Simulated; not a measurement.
Input:

Input:
```yaml
crystal:
  lattice:
    - [3.1463900864, 0.0, 0.0]
    - [-1.5731950432, 2.7248537451, 0.0]
    - [0.0, 0.0, 37.0]
  periodic: [true, true, false]
  atoms:
    - { symbol: S, position: [0.3333333333, 0.6666666667, 0.4277452156] }
    - { symbol: W, position: [0.6666666667, 0.3333333333, 0.47135831] }
    - { symbol: C, position: [0.0, 0.0, 0.5] }
    - { symbol: W, position: [0.3333333333, 0.6666666667, 0.52864169] }
    - { symbol: S, position: [0.6666666667, 0.3333333333, 0.5722547844] }
kpoints:
  mp_grid: { grid: [24, 24, 1] }
basis: { xc_grid: 2 }
hamiltonian:
  xc: pbe
  pseudopotentials: { kind: paw }
scf:
  occupations: { method: gaussian, width: 0.05 }
relax:
  f_tol: 0.005
  max_steps: 150
output:
  eigenvalues: true
  stress: true
  write_potential: true
  volumetric_format: []
```

Output (shortened):

```
WARN output.stress: scf.convergence.dr2_threshold = 2.5e-8 eV (the default of a walk held to its f_tol) is looser than the 5e-10 eV advised for a printed …
Pseudopotential: S, paw, valence charge 6
Pseudopotential: W, paw, valence charge 14
Pseudopotential: C, paw, valence charge 4
Functional definition: PBE
Crystal: 5 atoms, lattice volume = 317.218 Å³
Basis set: ecut = 420 eV, 6135 PW (Γ), exchange–correlation on 48×48×500 points (8 copies of the dense FFT grid, shifted against one another)
Bands: 27, of which v1, the nominal top of the filled ones, is band 22 counted from 1 (21 counted from 0)
Symmetry: 12 space group operations
Space group: P-3m1 (ITA 164), of the structure as read, at distance tolerance 6.8e-5 Å
k-points: 61 of 576
SCF iter   1: F=—  HF=-22825.805969 eV  |F-HF|=—  |Δ(HF+E_count)|=         —  Δρ=3.83e-3  dr2=1.42e-1  ethr=1.77e-3  ⟨swp⟩=15.8  Hψ=14639  notcnv=0
preconditioner: auto → LDOS
SCF iter   2: F=—  HF=-22825.803682 eV  |F-HF|=—  |Δ(HF+E_count)|=   2.29e-3  Δρ=2.10e-3  dr2=6.53e-2  ethr=3.23e-4  ⟨swp⟩=4.8  Hψ=4411  notcnv=0  defer=39
SCF iter   3: F=—  HF=-22825.796020 eV  |F-HF|=—  |Δ(HF+E_count)|=   7.66e-3  Δρ=2.99e-4  dr2=8.13e-4  ethr=1.48e-4  ⟨swp⟩=3.1  Hψ=3000  notcnv=0  defer=40
SCF iter   4: F=—  HF=-22825.796117 eV  |F-HF|=—  |Δ(HF+E_count)|=   9.63e-5  Δρ=1.30e-4  dr2=8.19e-5  ethr=1.85e-6  ⟨swp⟩=4.0  Hψ=4404  notcnv=0  defer=39
SCF iter   5: F=—  HF=-22825.795949 eV  |F-HF|=—  |Δ(HF+E_count)|=   1.67e-4  Δρ=3.31e-5  dr2=2.59e-6  ethr=1.86e-7  ⟨swp⟩=3.6  Hψ=3924  notcnv=0  defer=39
iter 6 did not close the SCF: its close was put off until two iterations running show no level that it waits for move by more than its bar …
SCF iter   6: F=-22825.795952 eV  HF=-22825.795952 eV  |F-HF|=1.26e-7  |Δ(HF+E_count)|=   2.55e-6  Δρ=6.46e-6  dr2=2.24e-7  ethr=1.42e-9  ⟨swp⟩=29.4  Hψ=25569  notcnv=0
iter 7 did not close the SCF: its close was put off until two iterations running show no level that it waits for move by more than its bar …
SCF iter   7: F=-22825.795952 eV  HF=-22825.795952 eV  |F-HF|=4.34e-8  |Δ(HF+E_count)|=   2.27e-7  Δρ=1.64e-6  dr2=9.47e-9  ethr=5.09e-10  ⟨swp⟩=15.4  Hψ=19591  notcnv=0
SCF iter   8: F=-22825.795952 eV  HF=-22825.795952 eV  |F-HF|=1.57e-8  |Δ(HF+E_count)|=   3.25e-8  Δρ=3.97e-7  dr2=3.84e-10  ethr=2.15e-11  ⟨swp⟩=13.6  Hψ=17053  notcnv=0
SCF 1 converged in 8 iterations: F = -22825.795952 eV  dr2 = 3.84e-10
relax step   1: F+E_penalty+E_count = -22825.79595212 eV  Δ(F+E_penalty+E_count) = +0.000e0 eV  max|allowed force component| = 1.066e0 eV/Å  Δτ_max = 0.0000 Å  (8 SCF iters, dr2 threshold 6.25e-7 eV, accepted)
Crystal: 5 atoms, lattice volume = 317.218 Å³
iter 1 solved again at ethr=1.08e-3 eV; its pass at ethr=3.10e-3 eV (dr2=4.75e-1 eV) is discarded
SCF iter   1: F=—  HF=-22825.962621 eV  |F-HF|=—  |Δ(HF+E_count)|=         —  Δρ=7.77e-3  dr2=4.51e-1  ethr=1.08e-3  ⟨swp⟩=1.6  Hψ=9394  notcnv=0  defer=36
preconditioner: auto → LDOS
SCF iter   2: F=—  HF=-22825.965265 eV  |F-HF|=—  |Δ(HF+E_count)|=   2.64e-3  Δρ=5.13e-3  dr2=5.21e-1  ethr=1.02e-3  ⟨swp⟩=4.2  Hψ=3578  notcnv=0  defer=36
SCF iter   3: F=—  HF=-22825.910032 eV  |F-HF|=—  |Δ(HF+E_count)|=   5.52e-2  Δρ=7.97e-4  dr2=1.37e-3  ethr=1.02e-3  ⟨swp⟩=2.8  Hψ=2885  notcnv=0  defer=38
SCF iter   4: F=—  HF=-22825.913639 eV  |F-HF|=—  |Δ(HF+E_count)|=   3.61e-3  Δρ=6.34e-4  dr2=2.74e-3  ethr=3.12e-6  ⟨swp⟩=4.8  Hψ=5137  notcnv=0  defer=37
SCF iter   5: F=—  HF=-22825.913192 eV  |F-HF|=—  |Δ(HF+E_count)|=   4.47e-4  Δρ=1.73e-4  dr2=2.65e-4  ethr=3.12e-6  ⟨swp⟩=3.0  Hψ=3022  notcnv=0  defer=37
SCF iter   6: F=-22825.913166 eV  HF=-22825.913171 eV  |F-HF|=4.54e-6  |Δ(HF+E_count)|=   2.12e-5  Δρ=3.57e-5  dr2=6.03e-6  ethr=1.61e-7  ⟨swp⟩=30.0  Hψ=28953  notcnv=0
SCF 2 converged in 6 iterations: F = -22825.913166 eV  dr2 = 6.03e-6
  Residual-converged pass: ⟨swp⟩=1.1  Hψ=1895  notcnv=0  max |occ|·‖R‖ = 7.1e-9 eV (tolerance 1.0e-8 eV)  dr2=6.03e-6  dr2_onsite=1.08e-7  max |Δocc| = 5.6e-11
relax step   2: F+E_penalty+E_count = -22825.91316635 eV  Δ(F+E_penalty+E_count) = -1.172e-1 eV  max|allowed force component| = 4.431e-1 eV/Å  Δτ_max = 0.1822 Å  (6 SCF iters, dr2 threshold 7.10e-5 eV, accepted)
Crystal: 5 atoms, lattice volume = 317.218 Å³
SCF iter   1: F=—  HF=-22825.964752 eV  |F-HF|=—  |Δ(HF+E_count)|=         —  Δρ=2.64e-3  dr2=4.65e-2  ethr=1.16e-3  ⟨swp⟩=4.9  Hψ=4574  notcnv=0  defer=38
preconditioner: auto → LDOS
SCF iter   2: F=—  HF=-22825.960569 eV  |F-HF|=—  |Δ(HF+E_count)|=   4.18e-3  Δρ=1.48e-3  dr2=3.76e-2  ethr=1.06e-4  ⟨swp⟩=4.4  Hψ=4695  notcnv=0  defer=39
SCF iter   3: F=—  HF=-22825.956201 eV  |F-HF|=—  |Δ(HF+E_count)|=   4.37e-3  Δρ=2.36e-4  dr2=2.63e-4  ethr=8.54e-5  ⟨swp⟩=2.9  Hψ=2602  notcnv=0  defer=39
SCF iter   4: F=—  HF=-22825.956278 eV  |F-HF|=—  |Δ(HF+E_count)|=   7.63e-5  Δρ=1.92e-4  dr2=1.86e-4  ethr=5.97e-7  ⟨swp⟩=4.4  Hψ=4546  notcnv=0  defer=39
SCF iter   5: F=—  HF=-22825.956237 eV  |F-HF|=—  |Δ(HF+E_count)|=   4.03e-5  Δρ=5.33e-5  dr2=1.26e-5  ethr=2.79e-8  ⟨swp⟩=29.7  Hψ=27703  notcnv=0
SCF iter   6: F=-22825.956236 eV  HF=-22825.956237 eV  |F-HF|=1.28e-6  |Δ(HF+E_count)|=   2.65e-7  Δρ=1.87e-5  dr2=1.75e-6  ethr=2.79e-8  ⟨swp⟩=22.3  Hψ=24377  notcnv=0
SCF 3 converged in 6 iterations: F = -22825.956236 eV  dr2 = 1.75e-6
relax step   3: F+E_penalty+E_count = -22825.95623595 eV  Δ(F+E_penalty+E_count) = -4.307e-2 eV  max|allowed force component| = 1.389e-1 eV/Å  Δτ_max = 0.0610 Å  (6 SCF iters, dr2 threshold 1.23e-5 eV, accepted)
Crystal: 5 atoms, lattice volume = 317.218 Å³
SCF iter   1: F=—  HF=-22825.957127 eV  |F-HF|=—  |Δ(HF+E_count)|=         —  Δρ=3.40e-4  dr2=6.07e-4  ethr=1.20e-5  ⟨swp⟩=3.0  Hψ=4124  notcnv=0  defer=37
preconditioner: auto → LDOS
SCF iter   2: F=—  HF=-22825.956943 eV  |F-HF|=—  |Δ(HF+E_count)|=   1.84e-4  Δρ=1.94e-4  dr2=4.80e-4  ethr=1.38e-6  ⟨swp⟩=3.6  Hψ=4032  notcnv=0  defer=39
SCF iter   3: F=—  HF=-22825.956892 eV  |F-HF|=—  |Δ(HF+E_count)|=   5.09e-5  Δρ=3.43e-5  dr2=1.04e-5  ethr=1.09e-6  ⟨swp⟩=2.4  Hψ=2477  notcnv=0  defer=39
SCF iter   4: F=-22825.956890 eV  HF=-22825.956890 eV  |F-HF|=5.13e-7  |Δ(HF+E_count)|=   1.49e-6  Δρ=6.74e-6  dr2=6.95e-7  ethr=4.31e-9  ⟨swp⟩=29.0  Hψ=27347  notcnv=0
SCF 4 converged in 4 iterations: F = -22825.956890 eV  dr2 = 6.95e-7
  Residual-converged pass: ⟨swp⟩=1.2  Hψ=1901  notcnv=0  max |occ|·‖R‖ = 7.0e-9 eV (tolerance 1.0e-8 eV)  dr2=6.95e-7  dr2_onsite=2.39e-9  max |Δocc| = 1.4e-12
relax step   4: F+E_penalty+E_count = -22825.95688962 eV  Δ(F+E_penalty+E_count) = -6.537e-4 eV  max|allowed force component| = 1.070e-2 eV/Å  Δτ_max = 0.0057 Å  (4 SCF iters, dr2 threshold 1.90e-6 eV, accepted)
Crystal: 5 atoms, lattice volume = 317.218 Å³
SCF iter   1: F=—  HF=-22825.957052 eV  |F-HF|=—  |Δ(HF+E_count)|=         —  Δρ=4.70e-5  dr2=2.03e-5  ethr=3.93e-7  ⟨swp⟩=2.1  Hψ=3391  notcnv=0
preconditioner: auto → LDOS
SCF iter   2: F=—  HF=-22825.956906 eV  |F-HF|=—  |Δ(HF+E_count)|=   1.47e-4  Δρ=3.34e-5  dr2=2.19e-5  ethr=4.62e-8  ⟨swp⟩=4.3  Hψ=4147  notcnv=0
SCF iter   3: F=—  HF=-22825.956904 eV  |F-HF|=—  |Δ(HF+E_count)|=   2.12e-6  Δρ=5.94e-6  dr2=3.11e-7  ethr=4.62e-8  ⟨swp⟩=2.3  Hψ=2125  notcnv=0
SCF iter   4: F=—  HF=-22825.956904 eV  |F-HF|=—  |Δ(HF+E_count)|=   8.49e-8  Δρ=3.42e-6  dr2=5.63e-8  ethr=7.07e-10  ⟨swp⟩=4.3  Hψ=4070  notcnv=0
SCF iter   5: F=-22825.956904 eV  HF=-22825.956904 eV  |F-HF|=2.42e-9  |Δ(HF+E_count)|=   2.24e-9  Δρ=7.65e-7  dr2=2.53e-9  ethr=5.68e-11  ⟨swp⟩=20.7  Hψ=19590  notcnv=0
SCF 5 converged in 5 iterations: F = -22825.956904 eV  dr2 = 2.53e-9
relax step   5: F+E_penalty+E_count = -22825.95690367 eV  Δ(F+E_penalty+E_count) = -1.405e-5 eV  max|allowed force component| = 1.307e-3 eV/Å  Δτ_max = 0.0011 Å  (5 SCF iters, accepted)
WARN: The output density's exchange-correlation potential varies sharply where the density is thin …
the relaxation is at rest under the 12 symmetry operations that the run kept from its start: a minimum is not shown …
SCF converged after 5 iterations
Stability not checked: this state was not tested for a lower state beside it, because too few of the mixer's solves of this state at the end of the SCF gave a …
Free energy (F): -22825.956904 eV
Harris-Foulkes:  -22825.956904 eV  (|F-HF|=2.42e-9)
Internal energy: -22825.955227 eV  (E = F + TS)
E sigma→0 (E₀):  -22825.956065 eV
Entropy (-TS):   -0.001677 eV (-0.335 meV/atom)
Fermi energy:    -4.866111 eV
--- Per-component energies (eV) ---
  E_band       = -1171.917630
  E_kinetic    = 1211.866919
  E_local      = -149004.919647  (includes V_loc(G=0)·N_el)
  E_nonlocal   = 84.317439
  E_hartree    = 73759.854957
  E_xc         = -779.268212
  E_vxc        = -716.173138  (∫ρ·V_xc dr)
  E_paw        = -18424.774612  (= ΣΔE_a)
  E_vpaw       = -266.724273  (= ΣTr[D̂ρ^β])
  E_aug_tail   = -0.000117  (compensation charges beyond the density's cutoff)
  E_ewald      = 70326.968046
  E_smearing   = -0.001677  (= −TS)
  E_closure    =  0.000000  (closes the sum)
  Σ components = -22825.956904   (vs F -22825.956904, Δ=0.00e0)
  [band-id]    e_kinetic+e_local+e_nonlocal+2·e_hartree+e_vxc+e_vpaw+e_augmentation_tail = -1171.922903   (vs E_band -1171.917630, Δ=-5.27e-3)
--- Forces (eV/Å), atoms counted from 1 ---
  atom   1  S      0.00000000     0.00000000    -0.00074484
  atom   2  W      0.00000000     0.00000000     0.00130689
  atom   3  C      0.00000000     0.00000000     0.00000000
  atom   4  W      0.00000000     0.00000000    -0.00130689
  atom   5  S      0.00000000     0.00000000     0.00074484
  max |Σ_I F_I| component: 8.67e-18 eV/Å
--- 2D stress c σ (N/m, compression-positive) ---
       10.388880       0.000000       0.000000
        0.000000      10.388880       0.000000
        0.000000       0.000000       0.000000
  P = ½ c Tr σ = 10.3889 N/m
--- Band table (eV; the first three rows and the last of 61) ---
  k-point 0: bands = ["-80.1563", "-80.1057", "-44.7402", "-44.3118", "-44.3118", "-44.2192", "-44.2192", "-44.2080", "-20.7002", "-19.7409", "-18.0482", "-13.6935", "-11.4894", "-11.4894", "-9.6529", "-8.1838", "-7.9654", "-7.9654", "-7.2041", "-7.2041", …
  k-point 1: bands = ["-80.1558", "-80.1055", "-44.7383", "-44.3228", "-44.3146", "-44.2248", "-44.2197", "-44.2049", "-20.6633", "-19.7180", "-18.0484", "-13.6503", "-11.5555", "-11.4718", "-9.5892", "-8.3580", "-7.9652", "-7.9346", "-7.2798", "-7.2317", …
  k-point 2: bands = ["-80.1542", "-80.1051", "-44.7328", "-44.3518", "-44.3223", "-44.2412", "-44.2213", "-44.1986", "-20.5540", "-19.6504", "-18.0496", "-13.5226", "-11.7163", "-11.4221", "-9.4432", "-8.7152", "-8.0876", "-7.8467", "-7.4634", "-7.3188", …
  k-point 60: bands = ["-80.1080", "-80.1080", "-44.6627", "-44.6555", "-44.6555", "-44.4302", "-44.2750", "-44.2750", "-17.8417", "-17.8417", "-17.8351", "-12.4648", "-12.4648", "-11.1357", "-11.0836", "-10.0906", "-9.6439", "-9.6439", "-9.3031", "-9.3031", …
--- Relaxed structure (5 steps of the walk, 5 accepted, 0 SCFs on fresh bases) ---
  F+E_penalty+E_count = -22825.95690367 eV   max|allowed force component| = 1.307e-3 eV/Å
  cell:  # Å, volume = 317.2178 Å³
    - [3.146390086435845, 0.0, 0.0]
    - [-1.5731950432179225, 2.724853745068957, 0.0]
    - [0.0, 0.0, 37.0]
  atoms:
    - { symbol: S, position: [0.33333333333333326, 0.6666666666666665, 0.42456642980051706] }
    - { symbol: W, position: [0.6666666666666666, 0.33333333333333326, 0.46980339453946224] }
    - { symbol: C, position: [0.0, 0.0, 0.49999999999999994] }
    - { symbol: W, position: [0.33333333333333326, 0.6666666666666665, 0.5301966054605377] }
    - { symbol: S, position: [0.6666666666666666, 0.33333333333333326, 0.5754335701994828] }
```

Cost: around 3 core-minutes (rough) on shared cores.

This run is a variant of the relaxed cell: strain -4 % along x, -4 % along y, atoms relaxed.

The layer was typed in or built on a layer type; whether it exists free-standing was not checked. The strained cell keeps its size and symmetry.

Potentials: the later of the program's two PAW sets.

The program is a plane-wave DFT code.
